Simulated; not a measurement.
Relaxed Ca3BiN (anti-perovskite):

```
CELL_PARAMETERS angstrom
      4.88522     0.00000     0.00000
      0.00000     4.88522     0.00000
      0.00000     0.00000     4.88522
ATOMIC_POSITIONS crystal
  Ca 0.50000 0.00000 0.50000
  Ca 0.00000 0.50000 0.50000
  Ca 0.50000 0.50000 0.00000
  Bi 0.00000 0.00000 0.00000
  N  0.50000 0.50000 0.50000
```

The numbers are results of r2SCAN (plane waves to 500 eV, PAW, scalar-relativistic), not measurements. k mesh 6×6×6 (Γ-centred), Fermi-Dirac smearing 0.05 eV. Ca3BiN was relaxed with its symmetry unable to fall. Spin-orbit coupling is left out, though Bi is heavy.

One atom of the cell was then moved (with its periodic images), all else fixed, and the forces (eV/Å) came out as:

```csv
atom,Fx,Fy,Fz
Ca1,-0.578,0.000,0.000
Ca2,-2.994,0.000,0.000
Ca3,-0.578,0.000,0.000
Bi4,-0.479,0.000,0.000
N5,4.628,0.000,0.000
```

Which atom was moved, and by which vector (Å)?

N5, by (-0.49, 0.00, 0.00), 0.49 Å in all.

(For displaced atoms, the force is minus the slope of the energy, and its curvature is a force constant, which sets phonon frequencies.)
